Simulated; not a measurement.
Values for one crystal, relaxed and computed with an electronic-structure code at the PBEsol level (PAW); other levels are named.

```yaml
volume_per_atom: 24.71 Å³
band_gap: 1.09 eV (direct)
electron_effective_mass: 0.11, 0.12, 0.12 mₑ (principal values)
Electron effective mass with spin–orbit coupling: 0.11, 0.12, 0.12 mₑ (principal values)
HSE06 gap on the PBEsol cell: 2.26 eV
hill_bulk_and_shear_moduli: 61.2 and 17.3 GPa
debye_temperature_from_the_elastic_constants: 218 K
```

Question: Pick the material that matches.
A) BeS, wurtzite
B) CdTe, wurtzite
C) CdS, wurtzite
D) MgS, rock salt

Answer: C, CdS, wurtzite

Space group P6_3mc (wurtzite). The PBEsol relaxation kept the symmetry of its start. Scalar-relativistic: spin–orbit coupling is off unless named, which matters more the heavier the elements.

Potentials: the earlier of the program's two PAW sets. The files were generated under PBE; for other functionals the program regenerates the frozen cores, and for LDA and PBEsol the local potential too.
